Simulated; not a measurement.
BeTe:
Space group F-43m (No. 216); a = 5.664 Å, b = 5.664 Å, c = 5.664 Å, α = 90.00°, β = 90.00°, γ = 90.00°

```json
[
 {"atom": "Be", "site": "4b", "symmetry": "-43m", "x": "0.5000", "y": "0.5000", "z": "0.5000"},
 {"atom": "Te", "site": "4d", "symmetry": "-43m", "x": "0.7500", "y": "0.7500", "z": "0.7500"}
]
```
(The calculation used a cell of 2 atoms; values per cell refer to that cell.)

Relaxed with PBE.

Task: Decompose the optical modes at the zone centre into irreducible representations, and say which are infrared and Raman allowed.

Result: Point group -43m: Γ_opt = T2. Infrared: T2. Raman: T2.

Task: Assign frequencies (DFPT, PBE in a plane-wave PAW code; without the LO–TO term).

Result: T2 454 cm⁻¹.

The PBE relaxation kept the symmetry of its start; of distortions, only those at the zone centre were tested. The volume moved by 30 % from the start of the relaxation. Spin–orbit coupling is left out wherever it is not named.

Potentials: the later of the program's two PAW sets.
